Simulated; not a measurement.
Q: LaSi2Ni2 in space group I4/mmm (No. 139; La on 2a, Si on 4e, Ni on 4d) is relaxed with DFT-PBE with PAW potentials. What lattice parameters of the conventional cell result?

A: a = 4.120 Å, c = 9.690 Å.

Q: Give the free coordinates with the occupied sites.

A: In one choice of origin and axes:

| atom | site | symmetry | x | y | z |
|---|---|---|---|---|---|
| La | 2a | 4/mmm | 0.0000 | 0.0000 | 0.0000 |
| Si | 4e | 4mm | 0.0000 | 0.0000 | 0.3670 |
| Ni | 4d | -4m2 | 0.0000 | 0.5000 | 0.2500 |

Q: Is it a metal or does it have a gap at this level?

A: No gap at this level.

The first step of the workflow began from a Materials Project structure, measured or hypothetical; the Crystallography Open Database files this formula in space group No. 139, but the cells were not matched. Its standing as an ambient phase is unchecked. Symmetry was held in the PBE relaxation; its stability against distortions is not shown here. The run is not spin-polarised. Spin–orbit coupling is left out wherever it is not named.

Potentials: the later of the program's two PAW sets.
